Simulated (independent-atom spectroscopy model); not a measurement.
## X-ray reflectivity of Pd / C / In / Bi₂Se₃ / MgO

Model calculation of the specular X-ray reflectivity by Parratt recursion with Névot-Croce roughness and Henke factors; no beam divergence or background; θ is the grazing angle of incidence, not 2θ. Photon energy 8047.8 eV; layers from the top.

```csv
layer,density (g/cm³),thickness (nm),roughness of its top (nm)
Pd,11.63,2.92,0.89
C,2.17,26.2,0.63
In,6.94,5.36,0.64
Bi₂Se₃,5.98,41.7,0.76
MgO,3.58,substrate,0.33
```

(θ (°), log₁₀ R): (0.060, -0.01), (0.070, -0.02), (0.080, -0.02), (0.090, -0.02), (0.100, -0.02), (0.110, -0.02), (0.120, -0.03), (0.130, -0.03), (0.140, -0.03), (0.150, -0.04), (0.160, -0.04), (0.170, -0.04), (0.180, -0.05), (0.190, -0.05), (0.200, -0.06), (0.210, -0.07), (0.220, -0.08), (0.230, -0.10), (0.240, -0.20), (0.250, -0.44), (0.260, -0.08), (0.270, -0.08), (0.280, -0.10), (0.290, -0.13), (0.300, -0.19), (0.310, -0.37), (0.320, -1.24), (0.330, -1.13), (0.340, -0.53), (0.350, -0.37), (0.360, -0.34), (0.370, -0.35), (0.380, -0.36), (0.390, -0.40), (0.400, -0.51), (0.410, -0.69), (0.420, -0.89), (0.430, -1.10), (0.440, -1.31), (0.450, -1.21)

The reflectivity stays below one half from 0.31° on. Away from its ends the grid shows 3 minima deeper than 0.02 in log₁₀ R, and log₁₀ R is -1.2 at 0.45°.
